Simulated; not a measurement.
At an interface, oxygen moves towards the element that binds it most strongly. Formation energy per oxygen atom ranks the binary oxides, and the reference for it cancels in every difference.

The yardstick is α-quartz SiO2. Reaction per O atom: the row's oxide plus the reference's other element gives the reference oxide plus the row's element.

Methods, by column: ΔH_f: r²SCAN, 0 K, against the elements in the same set-up, no fitted corrections; the partner's electronegativity: pymatgen's element table.

Started from generated or typed cells, with no claim that the phase is known: Al2O3 (bixbyite). Whether these are the forms stable at ambient conditions was not checked: SiO2 (P6₂22, hP9). Over 15 meV/atom above the lowest phase of their formula at hand: Al2O3 (bixbyite) (40 meV/atom, r²SCAN). Known as high-temperature phases, here as static cells: SiO2 (P6₂22, hP9). Spin–orbit coupling is left out unless named. ΔH_f counts from the lowest computed solid of each element, oxygen or nitrogen as a molecular crystal: Al (Fm-3m), Li (Fm-3m), O (C2/m, antiferromagnetic), Si (Fd-3m).

```
crystal                   ΔH_f (eV/atom)  atoms per O  electronegativity of the partner (Pauling)
------------------------  --------------  -----------  ------------------------------------------
Al2O3 (bixbyite)                  −3.245        1.667                                        1.61
SiO2 (P6₂22, hP9)                 −2.984        1.500                                        1.90
Li2O (anti-fluorite)              −1.966        3.000                                        0.98
α-quartz SiO2, reference          −2.994        1.500                                        1.90
```

Model: energy per O = ΔH_f × atoms per O; reaction energy = reference − row (positive: the row is not reduced).

Question: From the table, find energy per O and reaction energy for Li2O.

Answer: 
energy per O: −1.966 × 3.000 = −5.898 eV; reaction energy: (−4.491) − (−5.898) = 1.41 eV.

Question: Rank all rows by reaction energy, most stable first.

Answer: The same steps for every row:

```csv
crystal,energy per O (eV),reaction energy (eV)
Al2O3 (bixbyite),−5.409,0.92
"SiO2 (P6₂22, hP9)",−4.476,−0.02
Li2O (anti-fluorite),−5.898,1.41
"α-quartz SiO2, reference",−4.491,0.00
```

By reaction energy (most stable first): Li2O (1.41 ± 0.12), Al2O3 (bixbyite) (0.92 ± 0.071), α-quartz SiO2 (0.00 ± 0.065) ≈ SiO2 (P6₂22, hP9) (−0.02 ± 0.065). The ± follows from allowances picked for this note (ΔH_f 0.04 eV/atom, 0.025 eV on the figure itself), carried to first order and added in quadrature, each row's own inputs moving alone; ≈ joins neighbours closer than their two ± added in quadrature. On this figure 2 of 3 candidates do clearly better than the reference.

Not reduced by the reference's element: Al2O3 (bixbyite), Li2O (the elements of such rows can in turn scavenge oxygen from α-quartz SiO2). Reduced: none.

Lower oxides of the row's element, ternary and intermetallic products and entropy are ignored and can undo a positive result. Uncorrected formation energies carry the functional's error for the molecule, which cancels in the reaction energy. Phases over 50 meV/atom above the lowest one at hand were not drawn (by r²SCAN where it compared them, else by the largest value; a layered or molecular lowest phase counts only with a dispersion term); other phases could lie lower still. The rows are a sample and no shortlist: familiar crystals first, some related and some not, whatever their agreement with measurement; tables with many equal figures were not kept. Limits of the draw: ΔH_f under −0.1 eV/atom; for ΔH_f, runs without a dispersion term, no Mn, and elements whose lowest cell is their usual one. As a rule kept out of such tables: 4f compounds, open-shell compounds run without a Hubbard term, cells found unstable in the tests at hand, cells close to a higher symmetry, and runs set to a pressure or over 12 % in volume from the crystal's fullest run.
